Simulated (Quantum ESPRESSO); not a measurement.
```
CELL_PARAMETERS angstrom
      4.52393     0.00000     0.00000
      0.00000     5.28058     0.00000
      0.00000     0.00000     3.28851
ATOMIC_POSITIONS crystal
  In 0.50000 0.50000 0.50000
  In 0.00000 0.00000 0.00000
  H  0.50000 0.00000 0.50000
  H  0.00000 0.50000 0.00000
  O  0.27966 0.86937 0.50000
  O  0.72034 0.13063 0.50000
  O  0.77966 0.63063 0.00000
  O  0.22034 0.36937 0.00000
```
The cell comes from the Materials Project (a computed structure). It is InHO2 in Pnnm; whether this form has been observed was not checked. Stability against distortions was not tested.

A lattice sum over point charges, one formal value an element (In +3, H +1, O -2), with no Sternheimer factor, costs far less than a self-consistent run. Taken along the main axis of each site's self-consistent tensor, it gives:

```tsv
site	V along that axis, point charges (a.u.)
In (atoms 1, 2)	-0.007
H (atoms 3, 4)	-0.582
O (atoms 5, 6, 7, 8)	0.016
```

Task: How do the values of PBE PAW (JTH datasets; density from pw.x of a modified build of Quantum ESPRESSO, gradients reconstructed from it by a script) compare?

Result: 
```csv
site,"Vzz, PAW (a.u.)",PAW over point charges
In,-0.347,48
H,0.024,0.0
O,0.159,10
```
Along that axis the sign differs on H.  Cores are frozen. Against all-electron runs on small test molecules, this scheme's |Vzz| missed by −17 % on In, −3 to +1 % on H, −2 to +6 % on O. Spin–orbit coupling is left out, a limit on In.
